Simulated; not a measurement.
## Calculated ¹⁸⁹Os nuclear quadrupole resonance for Os

Cell: a structure deposited in the COD, its atoms then relaxed with PBE in this cell.

```yaml
crystal:
  lattice:
    - [2.73410, 0.00000, 0.00000]
    - [-1.36705, 2.36780, 0.00000]
    - [0.00000, 0.00000, 4.31970]
  atoms:
    - { symbol: Os, position: [0.33333, 0.66667, 0.25000] }
    - { symbol: Os, position: [0.66667, 0.33333, 0.75000] }
```

Atom numbers follow the list; atoms alike are taken as one site, whose name carries the number of the first.

Computed with an electronic-structure code: DFT, r2SCAN, plane waves and PAW, scalar-relativistic, 500 eV cutoff, Γ-centred 14×14×8 k-points, Fermi–Dirac smearing 0.05 eV.

¹⁸⁹Os: I = 3/2, Q = 856.0 mb (year-2017 value). Static lattice, zero field.

**Question.** At which frequencies do the ¹⁸⁹Os NQR lines lie?

**Answer.** For I = 3/2 there is one line, ν = (|C_Q|/2)(1 + η²/3)^½.

| site | atoms | V_zz (10²¹ V/m²) | C_Q (MHz) | η | line frequencies (MHz) |
| --- | --- | --- | --- | --- | --- |
| Os | 1, 2 | -5.54 | -115 | 0.00 | 57.4 |

An axis of threefold or higher order runs through Os, so V_zz lies along it and η is zero.

The run finds no gap above 0.1 eV (a metal, or nearly one), so the gradients can move by 10 % or more with the k-mesh. Spin–orbit coupling is left out, which by the program's warning shifts gradients at and beside heavy atoms such as Os by some per cent, and by up to a factor of two.

The run behind this (2 atoms in its input) took 20 s (wall time) on one thread of Arm Neoverse N1, with a peak memory of 0.43 GiB. The command was `dft run input.yaml --threads 1 --pin off --max-ram 3072MiB --backend cpu --events-out ev --progress --plain --runs-dir out`. The host was shared, so the time is rough. The program was a development build.
